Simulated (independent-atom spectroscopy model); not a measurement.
## Microprobe k-ratios of YbNdSe₃

Material: YbNdSe₃, density 7.152 g/cm³ (from a cell in the Crystallography Open Database). Simulated microprobe data: single-scattering Monte Carlo (8000 tracks, Dirac elastic cross sections, Joy-Luo stopping), k-ratios against notional pure-element standards, absorption on the way out, no fluorescence or Coster-Kronig feeding. H to Be give no line.

Input settings:

```yaml
task: "epma"
elements: ["Yb", "Nd", "Se"]
counts: [1, 1, 3]
density: 7.152   # g/cm^3
beam_energy: 20.0   # keV
take_off_angle: 52.5   # deg
```

Beam 20 keV at normal incidence, take-off angle 52.5°.

| line | mass share (%) | k-ratio | k / mass fraction | escaping fraction | mean depth (nm) |
| --- | --- | --- | --- | --- | --- |
| Yb Lα | 31.2 | 0.289 | 0.93 | 0.94 | 310 |
| Nd Lα | 26.0 | 0.253 | 0.97 | 0.91 | 350 |
| Se Lα | 42.7 | 0.299 | 0.70 | 0.46 | 420 |

Run: 0.90 s of CPU time on 1 thread of Intel(R) Xeon(R) Processor @ 2.60GHz (shared host), peak memory 0.87 GiB. The time includes the standards where they had not yet been cached.
